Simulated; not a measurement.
# AcSb in the rocksalt structure

The computed numbers are results of PBEsol, scalar-relativistic (no spin polarisation) in a plane-wave PAW code at 600 eV, 8×8×8 k-mesh, Gaussian smearing of 0.05 eV; PAW files: the program's generated set soft_2.

```xyz
2
Lattice="0.0000 3.3489 3.3489 3.3489 0.0000 3.3489 3.3489 3.3489 0.0000" Properties=species:S:1:pos:R:3 pbc="T T T"
Ac    3.3489    3.3489    3.3489
Sb    0.0000    0.0000    0.0000
```

The structure was built from a prototype; whether the compound forms in it isn't claimed.

Cell and atoms are those of this level's equilibrium.

The cell has space group Fm-3m (read at 0.01 Å). In it the stress is -0.02, -0.02, -0.02, 0.00, 0.00, 0.00 GPa and the largest force component 0.000 eV/Å. Each change below starts from this cell, without further relaxation. Stress is in GPa, positive in compression, in the order xx, yy, zz, yz, xz, xy; energies are counted from the cell above and are free energies with the smearing's entropy, which match forces and stress in a metal.

Question: What happens when atom 2 (Sb) is moved by 0.20 Å along z?

Answer: The energy changes by 66.5 meV per cell, and the force on it along the shift is -0.747 eV/Å (−F/u = 3.74 eV/Å²). Stress: -0.35, -0.35, 2.04, 0.00, 0.00, 0.00.
| atom | Fx (eV/Å) | Fy | Fz |
| --- | --- | --- | --- |
| Ac1 | 0.000 | 0.000 | 0.747 |
| Sb2 | 0.000 | 0.000 | -0.747 |
In a harmonic crystal the energy would rise by −½F·u = ½ × 3.74 × 0.20² eV = 74.7 meV, close to the run's value; the rest is anharmonic or numerical.

Question: What stress follows from an engineering strain of -1 % in yz, atoms carried along?

Answer: -0.02, -0.02, -0.02, 0.18, 0.00, 0.00 GPa; the energy changes by 0.4 meV per cell.
The change of the stress over the strain gives a clamped-atom stiffness of about 17.7 GPa for this component.

No spin–orbit coupling, a notable omission for heavy elements.

Cost: 3 timed runs behind this (PBEsol single point; inputs of 2 atoms) took 3 to 6.9 s of wall time each, on 4 threads of Arm Neoverse V1. Launch command: `dft run input.yaml --threads 4 --pin off --max-ram 4096MiB --backend cpu --events-out ev --progress --plain --runs-dir out`. The hosts were shared, and the program was a development build.
